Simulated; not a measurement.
A run. Input:

Input:
```yaml
crystal:
  lattice:
    - [9.4832276229, 0.0, 0.0]
    - [-4.7416138114, 8.2127160313, 0.0]
    - [0.0, 0.0, 3.491582826]
  atoms:
    - { symbol: Lu, position: [0.6666666667, 0.3333333333, 0.25] }
    - { symbol: Lu, position: [0.3333333333, 0.6666666667, 0.75] }
    - { symbol: Cl, position: [0.7844259584, 0.2155740416, 0.75] }
    - { symbol: Cl, position: [0.2155740416, 0.7844259584, 0.25] }
    - { symbol: Cl, position: [0.5688519167, 0.7844259584, 0.25] }
    - { symbol: Cl, position: [0.4311480833, 0.2155740416, 0.75] }
    - { symbol: Cl, position: [0.7844259584, 0.5688519167, 0.75] }
    - { symbol: Cl, position: [0.2155740416, 0.4311480833, 0.25] }
kpoints:
  mp_grid: { grid: [4, 4, 8] }
hamiltonian:
  xc: r2scan
  pseudopotentials: { kind: paw }
scf:
  occupations: { method: gaussian, width: 0.01 }
relax:
  f_tol: 0.01
  max_steps: 60
  cell: { stress_tol: 0.008 }
output: { eigenvalues: true }
```

Output (shortened):

```
Pseudopotential: Lu, paw, valence charge 25
Pseudopotential: Cl, paw, valence charge 7
Functional definition: r2SCAN
Crystal: 8 atoms, lattice volume = 271.935 Å³
Basis set: ecut = 500 eV, 6973 PW (Γ), exchange–correlation on 288×288×108 points (64 copies of the dense FFT grid, shifted against one another)
Bands: 56, of which v1, the nominal top of the filled ones, is band 46 counted from 1 (45 counted from 0)
Symmetry: 24 space group operations
Space group: P63/mmc (ITA 194), of the structure as read, at distance tolerance 6.5e-5 Å
k-points: 20 of 128
SCF 1 converged in 8 iterations: F = -36008.243739 eV  dr2 = 2.85e-8
relax step   1: F+E_penalty+E_count = -36008.24373925 eV  Δ(F+E_penalty+E_count) = +0.000e0 eV  max|allowed force component| = 1.253e-3 eV/Å  Δτ_max = 0.0000 Å  P = +0.020 GPa  Ω = 271.935 Å³  (8 SCF iters, dr2 threshold 1.00e-7 eV, accepted)
Crystal: 8 atoms, lattice volume = 272.381 Å³
SCF 2 converged in 8 iterations: F = -36008.243723 eV  dr2 = 7.53e-11
relax step   2: F+E_penalty+E_count = -36008.24372314 eV  Δ(F+E_penalty+E_count) = +1.611e-5 eV  max|allowed force component| = 6.837e-4 eV/Å  Δτ_max = 0.0014 Å  P = +0.003 GPa  Ω = 272.381 Å³  energy of the carried Pulay correction = -4.676e-5 eV  (8 SCF …
Crystal: 8 atoms, lattice volume = 273.128 Å³
Basis set: ecut = 500 eV, 7027 PW (Γ), exchange–correlation on 288×288×108 points (64 copies of the dense FFT grid, shifted against one another)
SCF 3 converged in 8 iterations: F = -36008.243681 eV  dr2 = 1.66e-10
relax step   3: F+E_penalty+E_count = -36008.24368099 eV  Δ(F+E_penalty+E_count) = +4.216e-5 eV  max|allowed force component| = 4.910e-3 eV/Å  Δτ_max = 0.0021 Å  P = -0.015 GPa  Ω = 273.128 Å³  energy of the carried Pulay correction = -1.238e-4 eV  (8 SCF …
Crystal: 8 atoms, lattice volume = 273.540 Å³
SCF 4 converged in 8 iterations: F = -36008.243646 eV  dr2 = 1.06e-10
relax step   4: F+E_penalty+E_count = -36008.24364600 eV  Δ(F+E_penalty+E_count) = +3.499e-5 eV  max|allowed force component| = 2.479e-3 eV/Å  Δτ_max = 0.0021 Å  P = +0.004 GPa  Ω = 273.540 Å³  energy of the carried Pulay correction = -1.661e-4 eV  (8 SCF …
Crystal: 8 atoms, lattice volume = 273.540 Å³
SCF 5 converged in 6 iterations: F = -36008.243812 eV  dr2 = 1.08e-12
relax step   5: F+E_penalty+E_count = -36008.24381159 eV  Δ(F+E_penalty+E_count) = -1.656e-4 eV  max|allowed force component| = 2.479e-3 eV/Å  Δτ_max = 0.0000 Å  P = +0.005 GPa  Ω = 273.540 Å³  stress off target by 6.70e-3 GPa  SCF on the basis re-selected at …
SCF converged after 6 iterations
Free energy (F): -36008.243812 eV
Harris-Foulkes:  -36008.243812 eV  (|F-HF|=5.82e-11)
Internal energy: -36008.243812 eV  (E = F + TS)
E sigma→0 (E₀):  -36008.243812 eV
Fermi energy:    2.755588 eV
--- Per-component energies (eV) ---
  E_band       = -763.148066
  E_kinetic    = 1801.050100
  E_local      = -23989.748674  (includes V_loc(G=0)·N_el)
  E_nonlocal   = 1310.242810
  E_hartree    = 10338.648776
  E_xc         = -1054.811479
  E_vxc        = -1394.502448  (∫ρ·V_xc dr)
  E_paw        = -18764.843900  (= ΣΔE_a)
  E_vpaw       = 757.445148  (= ΣTr[D̂ρ^β])
  E_aug_tail   = 0.000247  (compensation charges beyond the density's cutoff)
  E_vtau       = 75.067215  (kinetic-family band-sum trace: ∫τ·v_τ [+ j·A + Jᵃ·Aᵃ] dr)
  E_ewald      = -5649.318297
  E_core_change = 0.536605  (= ΣΔE_core)
  E_smearing   =  0.000000  (= −TS)
  E_closure    = 0.000000  (closes the sum)
  Σ components = -36008.243812   (vs F -36008.243812, Δ=0.00e0)
--- Forces (eV/Å), atoms counted from 1 ---
  atom   1  Lu     0.00000000     0.00000000     0.00000000
  atom   2  Lu     0.00000000     0.00000000     0.00000000
  atom   3  Cl     0.00214722    -0.00123970     0.00000000
  atom   4  Cl    -0.00214722     0.00123970     0.00000000
  atom   5  Cl     0.00214722     0.00123970     0.00000000
  atom   6  Cl    -0.00214722    -0.00123970     0.00000000
  atom   7  Cl     0.00000000     0.00247939     0.00000000
  atom   8  Cl     0.00000000    -0.00247939     0.00000000
  max |Σ_I F_I| component: 1.30e-18 eV/Å
--- Stress (GPa, compression-positive) ---
        0.006698       0.000000       0.000000
        0.000000       0.006698       0.000000
        0.000000       0.000000       0.000498
  P = ⅓ Tr σ = 0.0046 GPa (0.046 kbar)
--- Band table (eV; the first three rows and the last of 20) ---
  k-point 0: bands = ["-55.0462", "-55.0462", "-25.1516", "-25.1516", "-25.1512", "-25.1512", "-24.9354", "-24.9354", "-13.4844", "-13.3456", "-12.8483", "-12.8483", "-12.7828", "-12.7828", "-2.6851", "-2.3597", "-2.2366", "-2.2366", "-2.2100", "-2.2100", …
  k-point 1: bands = ["-55.0448", "-55.0448", "-25.1433", "-25.1433", "-25.1429", "-25.1429", "-24.9828", "-24.9828", "-13.3885", "-13.2566", "-12.8387", "-12.8387", "-12.7784", "-12.7784", "-2.5215", "-2.2852", "-2.2312", "-2.2312", "-2.2025", "-2.2025", …
  k-point 2: bands = ["-55.0415", "-55.0415", "-25.1231", "-25.1231", "-25.1228", "-25.1228", "-25.0948", "-25.0948", "-13.1493", "-13.0410", "-12.8152", "-12.8152", "-12.7693", "-12.7693", "-2.2870", "-2.2721", "-2.2124", "-2.2124", "-2.1996", "-2.1996", …
  k-point 19: bands = ["-55.0368", "-55.0368", "-25.2482", "-25.2482", "-25.0942", "-25.0942", "-25.0942", "-25.0942", "-12.7710", "-12.7710", "-12.7707", "-12.7707", "-12.7602", "-12.7602", "-2.5472", "-2.5472", "-2.1628", "-2.1628", "-2.1615", "-2.1615", …
--- Relaxed structure (4 steps of the walk, 4 accepted, 1 SCFs on fresh bases) ---
  F+E_penalty+E_count = -36008.24381159 eV   max|allowed force component| = 2.479e-3 eV/Å   (the final SCF, on the basis selected at the relaxed cell)
  cell:  # Å, volume = 273.5399 Å³
    - [9.510771893779413, -2.895123780109349e-11, 0.0]
    - [-4.755385946864634, 8.236570069626483, 0.0]
    - [0.0, 0.0, 3.4918734113568073]
  atoms:
    - { symbol: Lu, position: [0.6666666666666665, 0.33333333333333326, 0.25] }
    - { symbol: Lu, position: [0.3333333333333333, 0.6666666666666665, 0.75] }
    - { symbol: Cl, position: [0.7840859516806555, 0.21591404831934422, 0.75] }
    - { symbol: Cl, position: [0.21591404831934427, 0.7840859516806556, 0.25] }
    - { symbol: Cl, position: [0.5681719033613114, 0.7840859516806556, 0.25] }
    - { symbol: Cl, position: [0.4318280966386884, 0.21591404831934422, 0.75] }
    - { symbol: Cl, position: [0.7840859516806556, 0.5681719033613113, 0.75] }
    - { symbol: Cl, position: [0.2159140483193442, 0.4318280966386884, 0.25] }
```

Cost: very roughly 4 core-minutes on shared cores.

Space group P6_3/mmc. The first step of the workflow began from a Materials Project structure, measured or hypothetical; the Crystallography Open Database copy checked does not list it. Its standing as an ambient phase is unchecked. Symmetry was held in the r²SCAN relaxation; its stability against distortions is not shown here. A crystal of weakly bound chains computed without a dispersion correction: the cell and the soft elastic constants depend strongly on that. Spin–orbit coupling is left out wherever it is not named.

Potentials: the later of the program's two PAW sets.

The program is a plane-wave DFT code.
